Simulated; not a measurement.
A distorted cell of hypothetical Bi2Te3 (space group P-3m1):

```yaml
crystal:
  lattice:
    - [8.70380, 0.00000, 0.00000]
    - [-2.17595, 3.76886, 0.00000]
    - [0.00000, 0.00000, 10.56989]
  atoms:
    - { symbol: Bi, position: [0.16675, 0.66675, 0.20123] }
    - { symbol: Bi, position: [0.66659, 0.66659, 0.18231] }
    - { symbol: Bi, position: [0.33325, 0.33325, 0.79877] }
    - { symbol: Bi, position: [0.83341, 0.33341, 0.81769] }
    - { symbol: Te, position: [0.00792, 0.00792, 0.00332] }
    - { symbol: Te, position: [0.49208, 0.99208, 0.99668] }
    - { symbol: Te, position: [0.15863, 0.65863, 0.64134] }
    - { symbol: Te, position: [0.67470, 0.67470, 0.64794] }
    - { symbol: Te, position: [0.34137, 0.34137, 0.35866] }
    - { symbol: Te, position: [0.82530, 0.32530, 0.35206] }
```

Method: PBEsol (plane waves to 420 eV, PAW, scalar-relativistic). k mesh 9×9×3 (Γ-centred), Fermi-Dirac smearing 0.05 eV. Compression counts positive. Bi2Te3 was placed on the given prototype; in this space group it isn't among the measured cells at hand, so it is a hypothetical phase, unless it forms under other conditions; the measured ambient cells at hand have space group No. 166. Bi2Te3 was relaxed with its symmetry unable to fall. Spin-orbit coupling is left out, though Bi and Te are heavy.

### Question
Predict the force on every atom, in eV/Å.

### Answer
```tsv
atom	Fx	Fy	Fz
Bi1	-0.001	-0.001	-0.062
Bi2	0.000	0.000	0.089
Bi3	0.001	0.001	0.062
Bi4	0.000	0.000	-0.089
Te5	-0.024	-0.014	-0.016
Te6	0.024	0.014	0.016
Te7	0.022	0.013	0.024
Te8	-0.024	-0.014	-0.008
Te9	-0.022	-0.013	-0.024
Te10	0.024	0.014	0.008
```

(For displaced atoms, the force is minus the slope of the energy, and its curvature is a force constant, which sets phonon frequencies.)
